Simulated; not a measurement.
Task: ZrCl4 in space group P2/c (No. 13; Zr on 2e, Cl on 4g, Cl on 4g) is relaxed with LDA (plane waves, PAW). What lattice parameters of the conventional cell result?

Result: a = 6.144 Å, b = 7.146 Å, c = 6.075 Å, β = 109.2°.

Task: Give the free coordinates with the occupied sites.

Result: In one choice of origin and axes:

```json
[
 {"atom": "Zr", "site": "2e", "symmetry": "2", "x": "0.0000", "y": "0.1689", "z": "0.2500"},
 {"atom": "Cl", "site": "4g", "symmetry": "1", "x": "0.7371", "y": "0.3730", "z": "0.0095"},
 {"atom": "Cl", "site": "4g", "symmetry": "1", "x": "0.2346", "y": "0.1106", "z": "0.9960"}
]
```

Task: Is it a metal or does it have a gap at this level?

Result: A gap of 3.34 eV, indirect.

The first step of the workflow began from a Materials Project structure, measured or hypothetical; the Crystallography Open Database files this formula in space group No. 13, but the cells were not matched. Its standing as an ambient phase is unchecked. Symmetry was held in the LDA relaxation; whether a distortion lowers the energy is not shown. No spin polarisation was allowed. A crystal of weakly bound chains computed without a dispersion correction: the cell and the soft elastic constants depend strongly on that. Scalar-relativistic: spin–orbit coupling is off unless named, which matters more the heavier the elements.

Potentials: the later of the program's two PAW sets.
